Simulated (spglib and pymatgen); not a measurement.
Space group C2/c (No. 15); a = 5.349 Å, b = 9.029 Å, c = 5.385 Å, α = 90.00°, β = 111.78°, γ = 90.00°

```json
[
 {"atom": "Li", "site": "4e", "symmetry": "2", "x": "0.0000", "y": "0.2597", "z": "0.2500"},
 {"atom": "Li", "site": "4e", "symmetry": "2", "x": "0.0000", "y": "0.5758", "z": "0.2500"},
 {"atom": "Zr", "site": "4e", "symmetry": "2", "x": "0.0000", "y": "0.0913", "z": "0.7500"},
 {"atom": "O", "site": "4c", "symmetry": "-1", "x": "0.2500", "y": "0.2500", "z": "0.0000"},
 {"atom": "O", "site": "8f", "symmetry": "1", "x": "0.2321", "y": "0.0759", "z": "0.5117"}
]
```

Task: Decompose the zone-centre vibrations into irreducible representations and say which are IR or Raman active.

Result: Point group 2/m, 12 atoms in the primitive cell, 36 modes. Γ = 6Ag + 9Bg + 9Au + 12Bu. Acoustic: Au + 2Bu. IR active: 8Au + 10Bu. Raman active: 6Ag + 9Bg. Silent: none. (Labels as in phonopy's character tables, standard setting.)

Coordinates from mp-4156 of the Materials Project (computed, not measured). Worked out with spglib and pymatgen to 0.01 Å.
